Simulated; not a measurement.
Values for one crystal, relaxed and computed with DFT-PBEsol with PAW potentials; other levels are named.

- Volume per atom: 41.01 Å³
- Electronic character: metallic (no gap)
- Mechanical stability: unstable (C has a negative eigenvalue)
- Elastic constants (relaxed ions, GPa): C11 = 51.8, C12 = -8.2, C44 = -9.4
- Density of states at the Fermi level: 0.89 states/eV per atom (mean over ±0.08 eV)
- Pressure derivative B′: 3.5
- Bulk modulus (Birch–Murnaghan fit): 11.7 GPa

Q: Pick the material that matches.
A. Pt, fcc (Cu type)
B. Fe, bcc (W type)
C. Mo, bcc (W type)
D. Ca, simple cubic

A: D, Ca, simple cubic

Space group Pm-3m (simple cubic). This is a known high-pressure phase of the composition, computed here at zero pressure and temperature. Symmetry was held in the PBEsol relaxation. As this level gives no gap, shear constants depend on the k-mesh and smearing (Fermi–Dirac, 0.1 eV here).

Potentials: the earlier of the program's two PAW sets. The files were generated under PBE; for other functionals the program regenerates the frozen cores, and for LDA and PBEsol the local potential too.
